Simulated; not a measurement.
The relaxed structure here is a generated cell of TaAs: the first start was made by a random draw of sites in a space group, and the end was not matched to a known phase here, so it may be hypothetical. Known forms of TaAs include space group No. 109.

One stationary structure of TaAs. Space group P4/mmm (No. 123). Method: PBEsol (plane waves to 420 eV, PAW, scalar-relativistic).

```cif
data_AsTa
_chemical_formula_sum 'As1 Ta1'
_space_group_name_H-M_alt 'P4/mmm'
_space_group_IT_number 123
_space_group_name_Hall '-P 4 2'
_cell_length_a 3.65596
_cell_length_b 3.65596
_cell_length_c 2.80044
_cell_angle_alpha 90.000
_cell_angle_beta 90.000
_cell_angle_gamma 90.000
loop_
_atom_site_label
_atom_site_type_symbol
_atom_site_symmetry_multiplicity
_atom_site_Wyckoff_symbol
_atom_site_fract_x
_atom_site_fract_y
_atom_site_fract_z
_atom_site_occupancy
As1 As 1 d 0.50000 0.50000 0.50000 1
Ta1 Ta 1 b 0.00000 0.00000 0.50000 1
```

| Property | Result |
|---|---|
| Volume per atom | 18.72 Å³ |
| Density | 11.35 g/cm³ |
| Band gap | zero (metallic) |
| Density of states at the Fermi level | about 0.64 states/eV/atom (0.05 eV Fermi–Dirac broadening, 13×13×17 k-mesh) |
| Shortest distances | As–Ta 2.59 Å; As–As 2.80 Å; Ta–Ta 2.80 Å |
| k-mesh | 13×13×17 |

Band energies at high-symmetry points (eV from the Fermi level; labels of this space group; no spin-orbit coupling), from −5 eV up to 2.6 eV:

```json
[
 {"point": "Γ", "energies": "-3.35 -3.09 -1.96 -1.96 -0.25 2.21"},
 {"point": "X", "energies": "-4.72 -2.87 1.23 1.42"},
 {"point": "M", "energies": "-4.96 -4.96 -3.35 0.89 1.99"},
 {"point": "Z", "energies": "-1.60 -1.20 -1.20 0.25 0.25 0.53"},
 {"point": "R", "energies": "-3.33 -0.77 0.76 0.90 1.99"},
 {"point": "A", "energies": "-4.59 -3.09 -3.09 -2.28 -2.28 2.01 2.55"}
]
```

The run was not spin-polarised, so magnetic order was not tested.

The run could not lose the symmetry of its start, so the end can be a saddle point.
